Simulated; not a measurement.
Input:

Input:
```yaml
crystal:
  lattice:
    - [4.6540308421, 0.0, 0.0]
    - [-2.327015421, 4.0305089392, 0.0]
    - [0.0, 0.0, 26.0]
  periodic: [true, true, false]
  atoms:
    - { symbol: Au, position: [0.3333333333, 0.6666666667, 0.5] }
    - { symbol: Au, position: [0.6666666667, 0.3333333333, 0.5] }
    - { symbol: Pt, position: [0.0, 0.0, 0.5] }
kpoints:
  mp_grid: { grid: [12, 12, 1] }
basis: { xc_grid: 2 }
hamiltonian:
  xc: pbe
  pseudopotentials: { kind: paw }
scf:
  occupations: { method: gaussian, width: 0.1 }
relax:
  f_tol: 0.02
  max_steps: 150
  cell: {}
output:
  eigenvalues: true
```

Output (shortened):

```
Pseudopotential: Au, paw, valence charge 19
Pseudopotential: Pt, paw, valence charge 18
Functional definition: PBE
Crystal: 3 atoms, lattice volume = 487.711 Å³
Basis set: ecut = 420 eV, 9513 PW (Γ), exchange–correlation on 64×64×360 points (8 copies of the dense FFT grid, shifted against one another)
Bands: 34, of which v1, the nominal top of the filled ones, is band 28 counted from 1 (27 counted from 0)
Symmetry: 24 space group operations
Space group: P6/mmm (ITA 191), of the structure as read, at distance tolerance 7.9e-5 Å
k-points: 19 of 144
SCF 1 converged in 10 iterations: F = -38820.002456 eV  dr2 = 2.50e-14
relax step   1: F+E_penalty+E_count = -38820.00245620 eV  Δ(F+E_penalty+E_count) = +0.000e0 eV  max|allowed force component| = 1.927e-17 eV/Å  Δτ_max = 0.0000 Å  P = -0.227 N/m  Ω = 487.711 Å³  fix = [c, alpha, beta]  reactions: c  0.000 N/m  (10 SCF iters, …
Crystal: 3 atoms, lattice volume = 485.839 Å³
SCF 2 converged in 8 iterations: F = -38820.002876 eV  dr2 = 5.95e-14
relax step   2: F+E_penalty+E_count = -38820.00287641 eV  Δ(F+E_penalty+E_count) = -4.202e-4 eV  max|allowed force component| = 1.696e-17 eV/Å  Δτ_max = 0.0000 Å  P = +0.093 N/m  Ω = 485.839 Å³  energy of the carried Pulay correction = +1.161e-4 eV  fix = [c, …
Crystal: 3 atoms, lattice volume = 486.383 Å³
SCF 3 converged in 8 iterations: F = -38820.002903 eV  dr2 = 1.33e-14
relax step   3: F+E_penalty+E_count = -38820.00290279 eV  Δ(F+E_penalty+E_count) = -2.638e-5 eV  max|allowed force component| = 1.850e-17 eV/Å  Δτ_max = 0.0000 Å  P = -0.001 N/m  Ω = 486.383 Å³  energy of the carried Pulay correction = +8.232e-5 eV  fix = [c, …
Crystal: 3 atoms, lattice volume = 486.383 Å³
SCF 4 converged in 5 iterations: F = -38820.002814 eV  dr2 = 8.23e-12
relax step   4: F+E_penalty+E_count = -38820.00281430 eV  Δ(F+E_penalty+E_count) = +8.849e-5 eV  max|allowed force component| = 3.238e-17 eV/Å  Δτ_max = 0.0000 Å  P =  0.000 N/m  Ω = 486.383 Å³  fix = [c, alpha, beta]  reactions: c  0.000 N/m  stress off …
SCF converged after 5 iterations
Stability not checked: this state was not tested for a lower state beside it, because too few of the mixer's solves of this state at the end of the SCF gave a …
Free energy (F): -38820.002814 eV
Harris-Foulkes:  -38820.002814 eV  (|F-HF|=5.09e-11)
Internal energy: -38819.995546 eV  (E = F + TS)
E sigma→0 (E₀):  -38819.999180 eV
Entropy (-TS):   -0.007268 eV (-2.423 meV/atom)
Fermi energy:    -6.060972 eV
--- Per-component energies (eV) ---
  E_band       = -2025.078947
  E_kinetic    = 1845.588342
  E_local      = -95449.202176  (includes V_loc(G=0)·N_el)
  E_nonlocal   = 346.967323
  E_hartree    = 46546.715331
  E_xc         = -715.737897
  E_vxc        = -850.114991  (∫ρ·V_xc dr)
  E_paw        = -28866.927836  (= ΣΔE_a)
  E_vpaw       = -1011.750782  (= ΣTr[D̂ρ^β])
  E_aug_tail   = 0.002958  (compensation charges beyond the density's cutoff)
  E_ewald      = 37472.598409
  E_smearing   = -0.007268  (= −TS)
  E_closure    = 0.000000  (closes the sum)
  Σ components = -38820.002814   (vs F -38820.002814, Δ=0.00e0)
--- Forces (eV/Å), atoms counted from 1 ---
  atom   1  Au     0.00000000     0.00000000     0.00000000
  atom   2  Au     0.00000000     0.00000000     0.00000000
  atom   3  Pt     0.00000000     0.00000000     0.00000000
  max |Σ_I F_I| component: 4.63e-18 eV/Å
--- 2D stress c σ (N/m, compression-positive) ---
       -0.000244       0.000000       0.000000
        0.000000      -0.000244       0.000000
        0.000000       0.000000       0.000000
  P = ½ c Tr σ = -0.0002 N/m
--- Band table (eV; the first three rows and the last of 19) ---
  k-point 0: bands = ["-110.8260", "-110.8075", "-102.9652", "-62.5247", "-62.5247", "-62.3481", "-62.3481", "-61.8942", "-61.8581", "-57.5361", "-57.5361", "-56.5391", "-13.5899", "-10.0898", "-10.0898", "-10.0151", "-10.0151", "-9.6565", "-9.6565", …
  k-point 1: bands = ["-110.8257", "-110.8077", "-102.9652", "-62.5259", "-62.5227", "-62.3500", "-62.3469", "-61.8937", "-61.8586", "-57.5365", "-57.5360", "-56.5391", "-13.4917", "-10.4379", "-10.3529", "-9.8418", "-9.8209", "-9.7272", "-9.7041", "-8.9181", …
  k-point 2: bands = ["-110.8249", "-110.8086", "-102.9652", "-62.5292", "-62.5166", "-62.3556", "-62.3438", "-61.8921", "-61.8602", "-57.5373", "-57.5358", "-56.5392", "-13.2055", "-10.9719", "-10.6139", "-9.8748", "-9.7810", "-9.7729", "-9.6895", "-8.8607", …
  k-point 18: bands = ["-110.8167", "-110.8167", "-102.9652", "-62.5432", "-62.4375", "-62.4375", "-62.3254", "-61.8761", "-61.8761", "-57.5376", "-57.5376", "-56.5394", "-12.1218", "-11.9626", "-11.9626", "-10.0403", "-9.5624", "-9.5624", "-8.6196", …
  ° read free of the cell's end (the report's vacuum.weakly_bound_levels)
--- Relaxed structure (3 steps of the walk, 3 accepted, 1 SCFs on fresh bases) ---
  F+E_penalty+E_count = -38820.00281430 eV   max|allowed force component| = 3.238e-17 eV/Å   (the final SCF, on the basis selected at the relaxed cell)
  cell:  # Å, volume = 486.3827 Å³
    - [4.6476892638081, -2.8828107527131597e-11, 0.0]
    - [-2.3238446318790844, 4.025016971368426, 0.0]
    - [0.0, 0.0, 26.0]
  atoms:
    - { symbol: Au, position: [0.3333333333333333, 0.6666666666666666, 0.49999999999999994] }
    - { symbol: Au, position: [0.6666666666666666, 0.33333333333333326, 0.49999999999999994] }
    - { symbol: Pt, position: [0.0, -3.601929473670848e-47, 0.49999999999999994] }
```

Cost: very roughly 100 core-seconds on shared cores.

The layer was typed in or built on a layer type; whether it exists free-standing was not checked. It is flat by the symmetry kept. Symmetry was held in the PBE relaxation; its stability against distortions is not shown here. The run is not spin-polarised. Scalar-relativistic: spin–orbit coupling is off unless named, which matters more the heavier the elements.

Potentials: the later of the program's two PAW sets.

The program is a plane-wave DFT code.
